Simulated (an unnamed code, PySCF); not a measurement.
Q: Find candidates with mean static polarisability 39 to 50 bohr³ (r2SCAN/def2-TZVPD, PySCF); vertical ionisation energy (to the doublet) 7.6 to 11 eV (CCSD(T)/CBS(def2-TZVPPD,def2-QZVPPD), the unnamed code).

A: One answer among several that fit: 

```json
[
 {"substance": "H2Te (SMILES [TeH2])", "mean static polarisability": "44.4 bohr³", "vertical ionisation energy (to the doublet)": "9.09 eV", "conditions": "gas phase, geometry PBE-D3(BJ)/def2-TZVPD; geometry B3LYP-D3(BJ)/def2-TZVP (unnamed code). Frozen core, no spin-orbit coupling"},
 {"substance": "FIn (SMILES [F][In])", "mean static polarisability": "41.0 bohr³", "vertical ionisation energy (to the doublet)": "9.78 eV", "conditions": "gas phase, geometry r2SCAN-D4/def2-TZVP; geometry B3LYP-D3(BJ)/def2-TZVP (unnamed code). Frozen core, no spin-orbit coupling"}
]
```

Stability and synthesis are not judged here.
